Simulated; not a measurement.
# Cm₂Ge in the antifluorite structure

The computed numbers are results of PBE+U (U_eff = 4 eV on Cm 5f), scalar-relativistic (collinear spin) in a plane-wave PAW code at 420 eV, 8×8×8 k-mesh, Gaussian smearing of 0.05 eV; PAW files: the program's generated set soft_2.

```cif
data_structure
_symmetry_space_group_name_H-M 'P 1'
_symmetry_Int_Tables_number 1
_cell_length_a 5.0182
_cell_length_b 5.0182
_cell_length_c 5.0182
_cell_angle_alpha 60.000
_cell_angle_beta 60.000
_cell_angle_gamma 60.000
_cell_volume 89.36
loop_
_atom_site_label
_atom_site_type_symbol
_atom_site_fract_x
_atom_site_fract_y
_atom_site_fract_z
_atom_site_occupancy
Cm1 Cm 0.25000 0.25000 0.25000 1
Cm2 Cm 0.75000 0.75000 0.75000 1
Ge1 Ge 0.00000 0.00000 0.00000 1
```

The structure was built from a prototype; whether the compound forms in it isn't claimed.

Magnetic state: ferromagnetic, site spin moments Cm 7.17; Ge -0.13 μB.

Task: Which orbitals carry the states at the Fermi level, and how many states are there?

Result: Within 0.1 eV of it: Cm 6d 83 %, Ge 4p 9 % (shares among the projected shells). The density of states at the Fermi level is about 2.3 states/eV per cell, averaged over 0.3 eV.

Density of states (tetrahedra, averaged over 0.4 eV; states/eV per cell of 3 atoms; energy in eV from the Fermi level; projections on Löwdin-orthogonalised atomic orbitals, summed over sites):

```
    E  total  Cm 5f up  Cm 5f down  Cm 6d up  Cm 6d down  Ge 4p
-7.65    0.0       0.0         0.0       0.0         0.0    0.0
-7.25    0.0       0.0         0.0       0.0         0.0    0.0
-6.85    0.0       0.0         0.0       0.0         0.0    0.0
-6.45    0.0       0.0         0.0       0.0         0.0    0.0
-6.05    4.6       4.5         0.0       0.0         0.0    0.0
-5.65   30.4      30.1         0.0       0.1         0.0    0.1
-5.25    0.0       0.0         0.0       0.0         0.0    0.0
-4.85    0.0       0.0         0.0       0.0         0.0    0.0
-4.45    0.1       0.0         0.0       0.0         0.0    0.0
-4.05    0.5       0.0         0.0       0.2         0.0    0.2
-3.65    1.7       0.0         0.0       0.5         0.1    0.6
-3.25    1.1       0.0         0.0       0.1         0.2    0.4
-2.85    2.0       0.0         0.0       0.2         0.4    0.9
-2.45    1.4       0.0         0.0       0.5         0.1    0.5
-2.05    2.8       0.0         0.0       0.7         0.5    1.2
-1.65    2.9       0.0         0.1       0.5         0.7    1.5
-1.25    2.4       0.0         0.1       0.8         0.4    1.0
-0.85    2.6       0.0         0.0       1.6         0.1    0.6
-0.45    1.2       0.0         0.0       1.1         0.0    0.1
-0.05    2.1       0.0         0.0       1.0         0.7    0.2
 0.35    2.4       0.0         0.1       1.1         0.9    0.2
 0.75    2.2       0.0         0.1       0.5         1.1    0.1
 1.15    3.1       0.0         0.4       1.0         1.1    0.2
 1.55    4.2       0.0         1.1       1.0         1.3    0.2
 1.95   11.9       0.0         8.0       1.9         1.2    0.2
 2.35   19.6       0.0        17.2       1.2         0.5    0.2
 2.75    7.9       0.0         5.1       1.6         0.6    0.2
 3.15    4.3       0.0         1.2       1.2         1.0    0.2
 3.55    3.7       0.0         0.6       0.8         1.7    0.2
 3.95    3.1       0.0         0.3       0.8         1.1    0.2
 4.35    3.3       0.0         0.2       0.7         1.5    0.2
 4.75    2.7       0.0         0.1       0.6         1.1    0.2
 5.15    2.0       0.0         0.1       0.4         0.8    0.3
 5.55    2.5       0.0         0.0       0.5         0.9    0.4
 5.95    2.3       0.0         0.0       0.5         0.7    0.4
```

For elements this heavy, spin–orbit coupling would shift levels and gaps; it isn't included here. The run wasn't fully tested for a lower electronic state. Site moments are of spin, integrated over atomic spheres.

Timing: the run behind this (3 atoms in its input, 2 SCF iterations) took 42 s of wall time on 2 threads of Arm Neoverse V1, with a peak memory of 0.82 GiB. Command: `dft run input.yaml --threads 2 --pin off --max-ram 3072MiB --backend cpu --events-out ev --progress --plain --runs-dir out`. The host was shared, and the program was a development build.
